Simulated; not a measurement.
NbRu:
```cif
data_NbRu
_chemical_formula_sum 'Nb1 Ru1'
_space_group_name_H-M_alt 'P 1'
_space_group_IT_number 1
_cell_length_a 3.04713
_cell_length_b 3.04713
_cell_length_c 3.39708
_cell_angle_alpha 90.000
_cell_angle_beta 90.000
_cell_angle_gamma 90.000
loop_
_space_group_symop_operation_xyz
  'x, y, z'
loop_
_atom_site_label
_atom_site_type_symbol
_atom_site_fract_x
_atom_site_fract_y
_atom_site_fract_z
_atom_site_occupancy
Nb1 Nb 0.00000 0.00000 0.00000 1
Ru1 Ru 0.50000 0.50000 0.50000 1
```

Relaxed with r²SCAN.

### Question
Decompose the optical modes at the zone centre into irreducible representations, and say which are infrared and Raman allowed.

### Answer
Point group 4/mmm: Γ_opt = A2u + Eu. Infrared: A2u, Eu. Raman: none.

### Question
Assign frequencies (DFPT, r²SCAN (plane waves, PAW)).

### Answer
A2u 134, Eu 155 cm⁻¹.

Space group P4/mmm (L1₀ or tetragonal B2). The first step of the workflow began from a Materials Project structure, measured or hypothetical; the Crystallography Open Database files this formula in space group No. 123, but the cells were not matched. Its standing as an ambient phase is unchecked. Symmetry was held in the r²SCAN relaxation; its stability against distortions is not shown here. No spin polarisation was allowed. As this level gives no gap, phonon frequencies hold no LO–TO term and depend on the k-mesh and smearing (Fermi–Dirac, 0.1 eV here).

Potentials: the later of the program's two PAW sets.
